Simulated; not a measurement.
Which arrangement of a defect in zincblende ZnS is lowest?

Calculated with an electronic-structure code (density functional theory, PAW, plane waves); no spin–orbit coupling unless a column names it. Supercell Zn32S32Li, charge +1, a = 10.713 Å, b = 10.713 Å, c = 10.713 Å, α = 90.00°, β = 90.00°, γ = 90.00°, the single k point (¼, ¼, ¼) without its symmetry partners. All starts hold the same atoms, so total energies compare directly. Each was relaxed with PBEsol in a fixed cell; other functionals are single points on PBEsol atoms.

Starts (places in fractions of the cell):
- start 1: Li started in the widest void at (0.500, 0.500, 0.750)
- start 2: Li started midway between two neighbours at (0.562, 0.562, 0.562)
- start 3: Li started on a S site and S started in the widest void, 2.32 Å apart on the ideal sites at (0.625, 0.625, 0.625; 0.500, 0.500, 0.750)
- start 4: an added Li started as a split pair with a S atom at (0.625, 0.625, 0.625)
- start 5: Li started on a Zn site and Zn started in the widest void, 2.32 Å apart on the ideal sites at (0.500, 0.500, 0.500; 0.375, 0.375, 0.375)
- start 6: Li started at a second open point at (0.375, 0.375, 0.375)
- start 7: an added Li started as a split pair with a Zn atom at (0.500, 0.500, 0.500)

**Question.** Which start is likely to end lowest, and by about how much?

**Answer.** PBEsol: start 1, start 4 (one structure), by 0.23 eV over the next; HSE06: start 1, start 4 (one structure), by 0.29 eV over the next.

```csv
start,PBEsol energy above the lowest (eV),HSE06 energy above the lowest (eV),"moment (μB; PBEsol, HSE06)",nearest atoms at the end (Å)
start 1,0.00,0.00,0 (no spin),"S 2.32, S 2.32, S 2.32, S 2.34"
start 2,1.54,1.68,0 (no spin),"S 2.16, Zn 2.35, S 2.50, S 2.50"
start 3,0.23,0.29,0 (no spin),"Zn 2.50, Zn 2.50, Zn 2.50, Zn 2.50"
start 4,0.00,0.00,0 (no spin),"S 2.32, S 2.33, S 2.33, S 2.33"
start 5,1.54,1.68,0 (no spin),"S 2.16, Zn 2.35, S 2.50, S 2.50"
start 6,0.23,0.29,0 (no spin),"Zn 2.50, Zn 2.50, Zn 2.50, Zn 2.50"
start 7,0.23,0.29,0 (no spin),"Zn 2.50, Zn 2.50, Zn 2.50, Zn 2.51"
```

The functionals agree on the lowest. By HSE06 the Boltzmann weight of the second against the lowest is about 0.04 at 1000 K, before site counts and vibrations. In start 3, start 4, start 7 an atom moved over 1.2 Å, so the end is another structure than the start's name says.

Nearest atoms count from the first placed atom, else from the first vacant site. Each end is a point of small forces, not tested as a minimum, and a lower structure may exist that no start reached.

Wall-clock times with 65 atoms in the input: PBEsol relaxation (7 runs), 11 to 60 s each; HSE06 single point (7 runs), 38 to 54 s each. They ran on one NVIDIA H100 GPU, with 4 threads of AMD EPYC 7R13. Launch command: `dft run in.yaml --threads 4 --pin off --max-ram 42750MiB --runs-dir r --events-out ev --progress --plain --backend cuda --devices 0, --max-vram 37GiB`. The times give a sense of scale, and aren't a controlled comparison. The hosts were shared, so the times are rough. The program was a development build.
